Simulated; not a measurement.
PtS:
```
PtS
1.0
    3.49567     0.00000     0.00000
    0.00000     3.49567     0.00000
    0.00000     0.00000     6.11136
Pt S
2 2
Direct
  0.50000   0.00000   0.50000
  0.00000   0.50000   0.00000
  0.00000   0.00000   0.75000
  0.00000   0.00000   0.25000
```

Relaxed with r²SCAN. Special points in fractions of this cell's reciprocal vectors: Γ (0.000, 0.000, 0.000); X (0.000, 0.500, 0.000); M (0.500, 0.500, 0.000); Z (0.000, 0.000, 0.500); R (0.000, 0.500, 0.500); A (0.500, 0.500, 0.500).

Problem. List the band energies nearest the valence-band maximum at these points for r²SCAN (plane waves, PAW).

Solution. In eV from the valence-band maximum; about four levels below and three above (degenerate sets whole), none deeper than 8.9 eV; points with the same levels are listed once.

```
k                        below                above
-  ---------------------------  -------------------
Γ      -2.14 -1.89 -1.83 -1.41       3.77 3.77 4.21
X      -2.12 -0.90 -0.43 -0.28       1.71 2.96 3.14
M  -2.37 -2.37 -1.90 0.00 0.00       0.78 1.70 4.64
Z      -1.99 -1.99 -0.27 -0.27  1.78 1.78 6.23 6.23
R      -2.02 -1.88 -1.81 -0.51       2.46 3.81 4.24
A      -1.06 -1.06 -0.21 -0.21  2.05 2.05 3.76 3.76
```

Space group P4_2/mmc. The first step of the workflow began from a Materials Project structure, measured or hypothetical; the Crystallography Open Database files this formula in space group No. 131, but the cells were not matched. Its standing as an ambient phase is unchecked. The cell was relaxed with r²SCAN under the symmetry of its start; its stability against distortions is not shown here. No spin polarisation was allowed. Spin–orbit coupling is left out wherever it is not named.

Potentials: the earlier of the program's two PAW sets.
